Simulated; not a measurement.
The relaxed structure here is a generated cell of In: the first start was made by placing the elements on the sites of a structure type, and the end was not matched to a known phase here, so it may be hypothetical. Known forms of In include space group No. 139.

One stationary structure of In. Calculation: PBEsol (plane waves to 420 eV, PAW, scalar-relativistic).

```xyz
12
Lattice="3.9956 2.3069 7.0027 -3.9956 2.3069 7.0027 0.0000 -4.6137 7.0027" Properties=species:S:1:pos:R:3 pbc="T T T"
In    -2.4875     1.4362     4.7711
In     0.0000    -2.8724     4.7711
In     2.4875     1.4362     4.7711
In     2.4875    -1.4362    16.2371
In     0.0000     2.8724    16.2371
In    -2.4875    -1.4362    16.2371
In    -1.5066     0.8699     7.5876
In     0.0000    -1.7397     7.5876
In     1.5066     0.8699     7.5876
In     1.5066    -0.8699    13.4206
In     0.0000     1.7397    13.4206
In    -1.5066    -0.8699    13.4206
```

Determine the symmetry and give the standard cell with its independent sites.

Space group R-3m, hexagonal axes (No. 166); a = 7.991 Å, b = 7.991 Å, c = 21.008 Å, α = 90.00°, β = 90.00°, γ = 120.00°

```
atom  site  symmetry       x       y       z
----  ----  --------  ------  ------  ------
In     18h        .m  0.2516  0.1258  0.1062
In     18h        .m  0.2076  0.4153  0.0278
```

This is the AFLOW prototype A_hR12_166_2h (as in B).

Give the shortest distances between elements (the closest pairs, up to four, under 3.6 Å).

In–In 2.78 Å.

| Quantity | Result |
|---|---|
| Volume per atom | 32.27 Å³ |
| Density | 5.91 g/cm³ |
| Band gap | no gap (metallic) |
| Density of states at the Fermi level | about 0.44 states/eV/atom (0.05 eV Fermi–Dirac broadening, 6×6×6 k-mesh) |

No spin polarisation in the result.

The run could not lose the symmetry of its start, so the end can be a saddle point.
